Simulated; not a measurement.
Polymorphs of TiC, each relaxed with the unnamed program at the PBEsol level (PAW):

A: rock salt (Fm-3m)
a = 4.293 Å, b = 4.293 Å, c = 4.293 Å, α = 90.00°, β = 90.00°, γ = 90.00°

| atom | site | symmetry | x | y | z |
|---|---|---|---|---|---|
| Ti | 4b | m-3m | 0.5000 | 0.5000 | 0.5000 |
| C | 4a | m-3m | 0.0000 | 0.0000 | 0.0000 |

B: Pm-3m
a = 4.2138 Å, b = 4.2138 Å, c = 4.2138 Å, α = 90.00°, β = 90.00°, γ = 90.00°

| atom | site | symmetry | x | y | z |
|---|---|---|---|---|---|
| Ti | 3c | 4/mm.m | 0.0000 | 0.5000 | 0.5000 |
| C | 3d | 4/mm.m | 0.0000 | 0.0000 | 0.5000 |

Problem. Order them by energy per atom at 0 K (lowest first) at the level PBEsol.

Solution. A (+0 meV/atom), B (+1410 meV/atom)

Typed or built starts, not in the databases checked: B. Not the usual ambient phase: B. All cells were relaxed under the symmetry of their starts (and spin orders); stability against distortions was not tested throughout. Named crystals with no word on spin ran without spin polarisation.

Energies hold the estimated change up to a 700 eV cutoff; steps of a few meV lie near the error of the meshes.

Potentials: the earlier of the program's two PAW sets. The files were generated under PBE; for other functionals the program regenerates the frozen cores, and for LDA and PBEsol the local potential too.
